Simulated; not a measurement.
An input:

Input:
```yaml
crystal:
  lattice:
    - [4.8030643281, 0.0, 0.0]
    - [0.0, 6.8707354842, 0.0]
    - [0.0, 0.0, 5.9397334702]
  atoms:
    - { symbol: Ni, position: [0.9855421281, 0.0994642936, 0.3058750725] }
    - { symbol: Ni, position: [0.0144578719, 0.9005357064, 0.6941249275] }
    - { symbol: Ni, position: [0.5144578719, 0.9005357064, 0.8058750725] }
    - { symbol: Ni, position: [0.4855421281, 0.0994642936, 0.1941249275] }
    - { symbol: Ni, position: [0.4855421281, 0.4005357064, 0.6941249275] }
    - { symbol: Ni, position: [0.5144578719, 0.5994642936, 0.3058750725] }
    - { symbol: Ni, position: [0.0144578719, 0.5994642936, 0.1941249275] }
    - { symbol: Ni, position: [0.9855421281, 0.4005357064, 0.8058750725] }
    - { symbol: P, position: [0.8244153958, 0.3825900985, 0.4409105613] }
    - { symbol: P, position: [0.1755846042, 0.6174099015, 0.5590894387] }
    - { symbol: P, position: [0.6755846042, 0.6174099015, 0.9409105613] }
    - { symbol: P, position: [0.3244153958, 0.3825900985, 0.0590894387] }
    - { symbol: P, position: [0.3244153958, 0.1174099015, 0.5590894387] }
    - { symbol: P, position: [0.6755846042, 0.8825900985, 0.4409105613] }
    - { symbol: P, position: [0.1755846042, 0.8825900985, 0.0590894387] }
    - { symbol: P, position: [0.8244153958, 0.1174099015, 0.9409105613] }
kpoints:
  mp_grid: { grid: [9, 6, 7] }
basis: { xc_grid: 2 }
hamiltonian:
  xc: pbesol
  pseudopotentials: { kind: paw }
scf:
  occupations: { method: gaussian, width: 0.05 }
relax:
  f_tol: 0.002
  max_steps: 60
  cell: { stress_tol: 0.015 }
output: { eigenvalues: true }
```

### Question
How many symmetry operations and irreducible k-points will the run report?

### Answer
8 operations, 80 of 378 k-points.

### Question
With a cutoff of 420 eV, how many plane waves at Γ?

### Answer
3805.

It took about 6 core-minutes (a rough figure) on shared server cores.

Space group Pbca. The first step of the workflow began from a Materials Project structure, measured or hypothetical; the Crystallography Open Database files this formula in space group No. 61, but the cells were not matched. Its standing as an ambient phase is unchecked. The PBEsol relaxation kept the symmetry of its start; whether a distortion lowers the energy is not shown. The run is not spin-polarised.

Potentials: the later of the program's two PAW sets.

The program is a plane-wave DFT code.
